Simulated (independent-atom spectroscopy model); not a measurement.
Simulated ion backscattering from a thin film (Rutherford cross sections with L'Ecuyer screening, mean atomic weights, no energy loss or resonances); ideal resolution, and atoms about as light as the ion give no peak. Conditions: 2 MeV ⁴He ions, scattering angle 170°.

Question: Which composition gives this spectrum?

| energy (keV) | relative intensity |
| --- | --- |
| 1557 | 5.8 |
| 1766 | 100.0 |
| 1810 | 77.9 |

In this model the signal per atom, relative to the largest, is 0.199 for the peak at 1557, 0.642 for the peak at 1766, 1.00 for the peak at 1810.

A. Tb₈Cu₃Te₁₆
B. TbCu₃Te₃
C. TbCuTe₂
D. Tb₇Cu₃Te₁₂

Answer: A. Assignments: 1557 Cu, 1766 Te, 1810 Tb. Intensity over signal per atom gives Cu 5.8/0.199 ≈ 29, Te 100.0/0.642 ≈ 160, Tb 77.9/1.00 ≈ 78, in the ratio 3 : 16 : 8.
